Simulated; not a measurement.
The lowest calculated structure of Ge and denser ones, each relaxed at zero pressure. These are PBE-D3(BJ) (plane waves to 420 eV, PAW, scalar-relativistic) values and carry that method's errors.

| structure | E − E(first row) (eV/atom) | V (Å³/atom) |
|---|---|---|
| Fd-3m, cF8, diamond type | 0 | 23.15 |
| I4/mmm, tI2 | 0.26 | 18.47 |
| P6/mmm, hP1 | 0.17 | 18.58 |
| Pm-3m, cP1 | 0.19 | 19.17 |

### Question
Estimate from H = E + PV, with the volumes held at these values, the pressure at which each denser structure becomes favourable. Which of these comes first?

### Answer
The enthalpies cross at P = ΔE / (−ΔV); 1 eV/Å³ is 160.2 GPa.
- P6/mmm, hP1: 0.17 / (23.15 − 18.58) × 160.2 ≈ 6.0 GPa
- Pm-3m, cP1: 0.19 / (23.15 − 19.17) × 160.2 ≈ 7.6 GPa
- I4/mmm, tI2: 0.26 / (23.15 − 18.47) × 160.2 ≈ 8.9 GPa

First among these: P6/mmm, hP1, near 6.0 GPa. This leaves out the compression of both phases, so the common tangent of the full E(V) curves can lie elsewhere, the more so the higher the pressure; energy differences of these cells are good to about 0.01 eV/atom.

Measured, Ge leaves this structure for the β-tin structure near 10.6 GPa (as listed in arXiv:1906.07825). No row of this table was matched to that structure.

Each run could gain symmetry but not lose that of its start, so entries can be saddle points. From databases, or of a type measured for this composition: Fd-3m, cF8, diamond type; the others are generated cells (placed on structure types, drawn at random, substituted or restacked) that were not matched to a known phase here. Energies are at zero temperature and pressure, without zero-point motion. No spin polarisation in the result.
